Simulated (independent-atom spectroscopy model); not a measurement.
## Bi₂S₂O: microprobe k-ratios

Material: Bi₂S₂O, density 7.531 g/cm³ (from a DFT-relaxed cell). k-ratios are calculated against notional pure-element standards by Monte Carlo with 8000 tracks; absorption is included, secondary fluorescence is not, and H to Be give no line. Absorption of lines under 1 keV comes from tables that are poor there, so their k-ratios are uncertain by tens of per cent; lines near an edge of the matrix are ill-defined too.

Input settings:

```yaml
task: "epma"
elements: ["Bi", "S", "O"]
counts: [2, 2, 1]
density: 7.531   # g/cm^3
beam_energy: 10.0   # keV
take_off_angle: 52.5   # deg
```

Beam 10 keV at normal incidence, take-off angle 52.5°.

```
 line  mass share (%)  k-ratio  k / mass fraction  escaping fraction  mean depth (nm)
Bi Mα            83.9    0.767               0.91               0.92              120
 S Kα            12.9    0.167               1.30               0.91              120
 O Kα             3.2   0.0215               0.67               0.37              140
```

Run: 0.43 s of CPU time on 1 thread of Intel(R) Xeon(R) Processor @ 2.60GHz (shared host), peak memory 0.87 GiB. The time includes the standards where they had not yet been cached.
